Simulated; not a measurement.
**Heat spreaders: bulk value against film value**

A high bulk conductivity rests on phonons with long mean free paths, and thin layers cut exactly those.

GaAs serves as the reference. Boundaries 50 nm apart add a scattering rate |v|/L to each mode. Flux 1 GW/m² across the layer.

Computed with a plane-wave PAW program. bulk κ: r²SCAN, phonon Boltzmann equation with three-phonon and isotope scattering, 300 K, full solution, mean over directions; bulk κ by relaxation time, film κ, the median mean free path: r²SCAN, phonon Boltzmann equation with three-phonon and isotope scattering, 300 K, relaxation-time approximation.

Working rules: share kept = film value/bulk value, both by relaxation time; drop = flux × thickness/κ; relative value = κ_film/κ_film,ref.

```tsv
crystal	bulk κ (W/(m·K))	bulk κ, relaxation time (W/(m·K))	κ at 50 nm (W/(m·K))	median mean free path (nm)	share kept (%)	temperature drop (K)	film κ (relative)
PbSe (rock salt)	1.1	0.83	0.78	1.6	94	64	0.060
Si (diamond type)	150	150	34	220	23	1.5	2.6
GaAs (zinc blende), reference	48	45	13	150	29	3.8	1.00
GaSb (zinc blende)	41	40	8.7	380	22	5.7	0.67
AlN (zinc blende)	290	260	71	150	27	0.70	5.5
Ge (diamond type)	57	54	15	160	28	3.3	1.15
```

Runs started from generated or typed cells of the structure named: PbSe; Si; GaAs; GaSb; Ge. Of the phases: the Γ and L minima of Ge lie closer than these levels can tell, and the real crystal has its minimum at L. Over 15 meV/atom above the lowest phase of their formula at hand: AlN (24 meV/atom, r²SCAN). Spin–orbit coupling is left out unless named.

The steps for AlN:

- share kept: 100 × 71/260 = 27 %
- temperature drop: 1 GW/m² × 50 nm/71 = 0.70 K
- relative film κ: 71/13 = 5.5

The steps for GaAs:

- share kept: 100 × 13/45 = 29 %
- temperature drop: 1 GW/m² × 50 nm/13 = 3.8 K

By relative film κ (highest first): AlN (5.5 ± 0.99), Si (2.6 ± 0.47), Ge (1.15 ± 0.21) ≈ GaAs (1.00 ± 0.18), GaSb (0.67 ± 0.12), PbSe (0.060 ± 0.011). The ± follows from allowances picked for this note (film κ 15 %, 10 % for the model), carried to first order and added in quadrature, each row's own inputs moving alone; ≈ joins neighbours closer than their two ± added in quadrature. 2 of the 5 others clearly beat the reference on this figure.

The usual expectation is that bulk κ rises with the median mean free path (κ is heat capacity times speed times path, and the path varies most). These rows show no such trend (rank correlation 0.17 over 6 rows); without GaSb it is 0.56.

Four-phonon, defect and interface scattering are left out, and supercells and meshes follow a common rule, not a convergence test for each crystal. Rows were sampled with a lean to familiar crystals, related or not, whatever their agreement with measurement; tables with many equal figures were not kept. As a rule kept out of such tables: 4f compounds, open-shell compounds run without a Hubbard term, cells found unstable in the tests at hand, cells close to a higher symmetry, and runs set to a pressure or over 12 % in volume from the crystal's fullest run.
